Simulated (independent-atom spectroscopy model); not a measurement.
**Ion backscattering of Ta₄FeP**

Material: Ta₄FeP, density 14.163 g/cm³ (from a DFT-relaxed cell). Calculated for a thin film: kinematic factor at the mean atomic weight, Rutherford cross section in the laboratory frame with L'Ecuyer screening, area = atoms × cross section. Energy loss, isotope splitting and nuclear resonances are left out, resolution is ideal, and atoms about as light as the ion give no peak.

Conditions: 2 MeV ⁴He ions, scattering angle 160°.

| energy (keV) | assignment | relative intensity | kinematic factor | cross section (b/sr) |
| --- | --- | --- | --- | --- |
| 1208 | P | 1.0 | 0.6040 | 0.300 |
| 1514 | Fe | 3.2 | 0.7569 | 0.919 |
| 1836 | Ta | 100.0 | 0.9178 | 7.22 |

Question: How do the shares of the listed intensity compare with the atomic fractions?

Answer: Ta: 96.0 % of the intensity, 66.7 % of the atoms; Fe: 3.1 % of the intensity, 16.7 % of the atoms; P: 1.0 % of the intensity, 16.7 % of the atoms. The Rutherford cross section grows roughly as Z².
